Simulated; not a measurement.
# Sn₃Mo: settings compared

Run with:

```bash
dft run input.yaml --threads 1 --pin off --max-ram 2560MiB --backend cpu --events-out ev --progress --plain --runs-dir out
```

Input:

```yaml
crystal:
  lattice:
    - [4.424384, 0.0, 0.0]
    - [0.0, 4.424384, 0.0]
    - [0.0, 0.0, 4.424384]
  atoms:
    - { symbol: Mo, position: [0.0, 0.0, 0.0] }
    - { symbol: Sn, position: [0.0, 0.5, 0.5] }
    - { symbol: Sn, position: [0.5, 0.0, 0.5] }
    - { symbol: Sn, position: [0.5, 0.5, 0.0] }
  symmetry: { tolerance: 0.0003 }
kpoints:
  mp_grid: { grid: [4, 4, 4], shift: [0, 0, 0] }
magnetization:
  spin_polarized: false
scf:
  occupations: { method: gaussian, width: 0.0604 }
hamiltonian:
  pseudopotentials: { kind: paw }
  xc: pbesol
basis:
  ecutwfc: 420
output:
  forces: true
  stress: true
  eigenvalues: true
relax:
  max_steps: 40
  cell: {}
```

Origin of the cell: a known structure type with other elements, at an estimated volume, so it need not be a known compound.

Output of this run (shortened):

```
Pseudopotentials: kind: paw
Pseudopotential: Mo, paw, valence charge 14, recommended cutoff 420 eV (normal), Mo.paw
Pseudopotential: Sn, paw, valence charge 14, recommended cutoff 420 eV (normal), Sn.paw
Functional definition: PBEsol
  exchange = pbesol_x
  correlation = pbesol_c
Crystal: 4 atoms, lattice volume = 86.608 Å³
Basis set: ecut = 420 eV, 1743 PW (Γ), exchange–correlation on 60×60×60 points (8 copies of the dense FFT grid, shifted against one another)
Bands: 34, of which v1, the nominal top of the filled ones, is band 28 counted from 1 (27 counted from 0)
Symmetry: 48 space group operations
Space group: Pm-3m (ITA 221), of the structure as read, at distance tolerance 1.3e-3 Å
k-points: 10 of 64
[… 4 lines left out …]
Initial density: superposition of atomic densities (neutral atoms: chi_scale 0, normalization atom), corrected by the library's trained network
Functional: x = pbesol(κ = 0.804, μ = 0.123457), c = pbesol(β = 0.046)
SCF iter   1: F=—  HF=-22744.370222 eV  Δρ=7.39e-3  dr2=7.00e-2
SCF iter   2: F=—  HF=-22744.360489 eV  Δρ=3.51e-3  dr2=1.46e-2  defer=3
SCF iter   3: F=—  HF=-22744.358646 eV  Δρ=5.10e-4  dr2=8.20e-5  defer=4
SCF iter   4: F=—  HF=-22744.358692 eV  Δρ=8.24e-5  dr2=5.35e-6  defer=4
SCF iter   5: F=—  HF=-22744.358692 eV  Δρ=1.60e-5  dr2=1.41e-7  defer=4
SCF iter   6: F=-22744.358692 eV  HF=-22744.358692 eV  Δρ=2.52e-6  dr2=3.74e-9
relax step   1: F+E_penalty+E_count = -22744.358692 eV  Δ(F+E_penalty+E_count) = +0.000e0 eV  max|allowed force component| = 0.0 eV/Å  Δτ_max = 0.0000 Å  P = -2.859 GPa  Ω = 86.608 Å³  (6 SCF […]
relax step   2: F+E_penalty+E_count = -22744.344736 eV  Δ(F+E_penalty+E_count) = +1.396e-2 eV  max|allowed force component| = 0.0 eV/Å  Δτ_max = 0.0000 Å  P = +4.231 GPa  Ω = 80.847 Å³  energ […]
relax step   3: F+E_penalty+E_count = -22744.383439 eV  Δ(F+E_penalty+E_count) = -2.475e-2 eV  max|allowed force component| = 0.0 eV/Å  Δτ_max = 0.0000 Å  P = -0.240 GPa  Ω = 84.189 Å³  energ […]
relax step   4: F+E_penalty+E_count = -22744.383658 eV  Δ(F+E_penalty+E_count) = -2.184e-4 eV  max|allowed force component| = 0.0 eV/Å  Δτ_max = 0.0000 Å  P = +0.016 GPa  Ω = 83.974 Å³  energ […]
relax step   5: F+E_penalty+E_count = -22744.382835 eV  Δ(F+E_penalty+E_count) = +8.222e-4 eV  max|allowed force component| = 0.0 eV/Å  Δτ_max = 0.0000 Å  P = +0.016 GPa  Ω = 83.974 Å³  stress off target by 1.58e-2 GPa […]
SCF 5 converged in 8 iterations: F = -22744.382835 eV  dr2 = 5.70e-17
basis re-selected at this cell: Δ(F+E_penalty+E_count) = +8.222e-4 eV, ΔP = -0.001 GPa vs the last step (what re-selecting the basis moved, of the pressure what is left beyond the Pulay corre […]
SCF converged after 8 iterations
Free energy (F): -22744.382835 eV
Harris-Foulkes:  -22744.382835 eV  (|F-HF|=3.64e-12)
Internal energy: -22744.380702 eV  (E = F + TS)
E sigma→0 (E₀):  -22744.381769 eV
Entropy (-TS):   -0.002133 eV (-0.533 meV/atom)
Fermi energy:    15.067864 eV
--- Per-component energies (eV) ---
  E_band       = -214.223791
  E_kinetic    = 1007.415933
  E_local      = -2929.224332  (includes V_loc(G=0)·N_el)
  E_nonlocal   = 57.397486
  E_hartree    = 1693.266283
  E_xc         = -1320.485758
  E_vxc        = -520.047934  (∫ρ·V_xc dr)
  E_paw        = -15343.878746  (= ΣΔE_a)
  E_vpaw       = -1216.297552  (= ΣTr[D̂ρ^β])
  E_aug_tail   = 0.000041  (compensation charges beyond the density's cutoff)
  E_ewald      = -5909.935429
  E_core_change = 1.063819  (= ΣΔE_core)
  E_smearing   = -0.002133  (= −TS)
  Σ components = -22744.382835   (vs F -22744.382835, Δ=0.00e0)
--- Forces (eV/Å), atoms counted from 1 ---
  atom   1  Mo    -0.000000     0.000000     0.000000
  atom   2  Sn    -0.000000     0.000000    -0.000000
  atom   3  Sn    -0.000000     0.000000     0.000000
  atom   4  Sn     0.000000    -0.000000     0.000000
  max |Σ_I F_I| component: 0.0 eV/Å
--- Stress (GPa, compression-positive) ---
        0.015848       0.000000       0.000000
        0.000000       0.015848      -0.000000
        0.000000      -0.000000       0.015848
  P = ⅓ Tr σ = 0.0158 GPa (0.158 kbar)
--- Relaxed structure (4 steps of the walk, 3 accepted, 1 SCFs on fresh bases) ---
  F+E_penalty+E_count = -22744.382835 eV   max|allowed force component| = 0.0 eV/Å   (the final SCF, on the basis selected at the relaxed cell)
  cell:  # Å, volume = 83.9739 Å³
    - [4.379065, 0.0, 0.0]
    - [0.0, 4.379065, 0.0]
    - [0.0, 0.0, 4.379065]
  atoms:
    - { symbol: Mo, position: [0.0, 0.0, 0.0] }
    - { symbol: Sn, position: [0.0, 0.5, 0.5] }
    - { symbol: Sn, position: [0.5, 0.0, 0.5] }
    - { symbol: Sn, position: [0.5, 0.5, 0.0] }
```

The same input was run again with these changes:

1. `kpoints.mp_grid.grid` [4, 4, 4] → [1, 1, 1]; `hamiltonian.xc` pbesol → lda
2. `hamiltonian.hubbard` default → { sites: [{ species: Mo, l: d, u_eff: 8.0 }], double_counting: amf }; `scf.convergence.dr2_threshold` default → 0.0001; `hamiltonian.pseudopotentials` { kind: paw } → { kind: paw, source: jth }
3. `crystal.symmetry` { tolerance: 0.0003 } → { detect: false }; `scf.n_extra_bands` default → 4
4. `hamiltonian.hubbard` default → { sites: [{ species: Mo, l: d, u_eff: 4.0 }], double_counting: fll }; `scf.occupations.method` gaussian → cold; `scf.occupations.width` 0.0604 → 0.1

```json
{"run": "base", "end": "converged", "SCF iterations": "33", "volume (Å³/atom)": "20.99", "max force component (eV/Å)": "0.000", "moment (μB)": "–", "ΔE(σ→0) (meV/atom)": "0"}
{"run": "1", "end": "converged", "SCF iterations": "41", "volume (Å³/atom)": "23.02", "max force component (eV/Å)": "0.000", "moment (μB)": "–", "ΔE(σ→0) (meV/atom)": "–"}
{"run": "2", "end": "input refused", "SCF iterations": "0", "volume (Å³/atom)": "–", "max force component (eV/Å)": "–", "moment (μB)": "–", "ΔE(σ→0) (meV/atom)": "–"}
{"run": "3", "end": "relaxation steps ran out", "SCF iterations": "257", "volume (Å³/atom)": "–", "max force component (eV/Å)": "–", "moment (μB)": "–", "ΔE(σ→0) (meV/atom)": "–"}
{"run": "4", "end": "converged", "SCF iterations": "29", "volume (Å³/atom)": "21.42", "max force component (eV/Å)": "0.000", "moment (μB)": "–", "ΔE(σ→0) (meV/atom)": "–"}
```

Energies are compared only where functional, datasets, charge and starting cell are the same.

Not properties of the system: run 1 (too coarse or loose: `kpoints.mp_grid.grid` = [1, 1, 1]).

Caveats of the base run: no moments, though an odd count or open d shells may carry them; the k mesh is coarse if the cell is a metal; the relaxation held the start's symmetry, so the end may be a saddle point.

The base run took 8.1 s of wall time on 1 CPU thread(s) of a shared host, from the program's own first density.
